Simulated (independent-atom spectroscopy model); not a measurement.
Simulated without chemical shifts from Dirac-Slater cross sections, dipole angular factors and TPP-2M paths; analyser transmission is flat. The TPP-2M gap parameter is set to 0, which shortens the paths if the solid is an insulator. Listed are full shells bound by more than 14 eV, with kinetic energy above 150 eV and area above 1 % of the strongest (a doublet is listed only if both partners pass the cuts on binding and kinetic energy, and then whole if its stronger partner passes 1 %); Auger lines and the 2s levels of N, O and F are left out, and shallow levels are bands in real solids. Conditions: photon energy 1253.6 eV, 90° between source and analyser; density 5.34 g/cm³.

Problem. Every element of the compound shows at least one peak. Which elements are present, and in what ratio?

| binding energy (eV) | relative intensity |
| --- | --- |
| 35.5 | 6.1 |
| 37.6 | 3.1 |
| 40.4 | 15.4 |
| 41.9 | 10.7 |
| 63.2 | 3.1 |
| 63.9 | 15.3 |
| 103.3 | 20.3 |
| 109.8 | 4.7 |
| 169.4 | 5.9 |
| 227.9 | 37.6 |
| 231.1 | 25.9 |
| 394.0 | 31.8 |
| 405.2 | 67.2 |
| 411.6 | 15.7 |
| 411.9 | 46.0 |
| 506.3 | 11.7 |
| 532.0 | 100.0 |
| 573.0 | 83.5 |
| 583.4 | 56.7 |
| 618.4 | 35.0 |
| 652.6 | 16.2 |
| 772.0 | 11.0 |
| 820.8 | 30.6 |
| 870.8 | 13.0 |
| 1006.0 | 8.0 |

In this model the signal per atom, relative to the largest, is 0.450 for the peak at 227.9, 1.00 for the peak at 573.0, 0.805 for the peak at 405.2, 0.200 for the peak at 532.0.

Solution. CdTeMoO₆. Assignments: 35.5 Mo 4p3/2, 37.6 Mo 4p1/2, 40.4 Te 4d5/2, 41.9 Te 4d3/2, 63.2 Mo 4s, 63.9 Cd 4p, 103.3 Te 4p, 109.8 Cd 4s, 169.4 Te 4s, 227.9 Mo 3d5/2, 231.1 Mo 3d3/2, 394.0 Mo 3p3/2, 405.2 Cd 3d5/2, 411.6 Mo 3p1/2, 411.9 Cd 3d3/2, 506.3 Mo 3s, 532.0 O 1s, 573.0 Te 3d5/2, 583.4 Te 3d3/2, 618.4 Cd 3p3/2, 652.6 Cd 3p1/2, 772.0 Cd 3s, 820.8 Te 3p3/2, 870.8 Te 3p1/2, 1006.0 Te 3s. Intensity over signal per atom gives Mo 37.6/0.450 ≈ 84, Te 83.5/1.00 ≈ 84, Cd 67.2/0.805 ≈ 84, O 100.0/0.200 ≈ 500, in the ratio 1 : 1 : 1 : 6.
